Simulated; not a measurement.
Values for one crystal, relaxed and computed with an electronic-structure code at the r²SCAN level (PAW); other levels are named.

```yaml
volume_per_atom: 17.62 Å³
electronic_character: metallic (no gap)
highest_zone_centre_frequency: 552 cm⁻¹
zone_centre_stability: no imaginary mode at Γ
Formation energy from the elements (no fitted shifts): -0.54 eV/atom
Elastic constants (relaxed ions, GPa): C11 = 183, C12 = 60.0, C13 = 32.6, C33 = 202, C44 = 50.3
hill_bulk_and_shear_moduli: 90.8 and 60.7 GPa
```

### Question
Pick the material that matches.
A. Ti2C, Fd-3m (Ti on 32e, C on 16d)
B. Sc2AlC, P6_3/mmc (Sc on 4f, Al on 2d, C on 2a)
C. Cd15O16Sc, Im-3m (Pearson symbol cI64)
D. La3AlN, anti-perovskite

### Answer
B, Sc2AlC, P6_3/mmc (Sc on 4f, Al on 2d, C on 2a)

The first step of the workflow began from a Materials Project structure, measured or hypothetical; the Crystallography Open Database copy checked does not list it. Its standing as an ambient phase is unchecked. Symmetry was held in the r²SCAN relaxation. The run is not spin-polarised. As this level gives no gap, shear constants depend on the k-mesh and smearing (Fermi–Dirac, 0.1 eV here). As this level gives no gap, phonon frequencies hold no LO–TO term and depend on the k-mesh and smearing (Fermi–Dirac, 0.1 eV here). The references are the lowest solids computed at this level, not always the standard phases.

Potentials: the later of the program's two PAW sets.
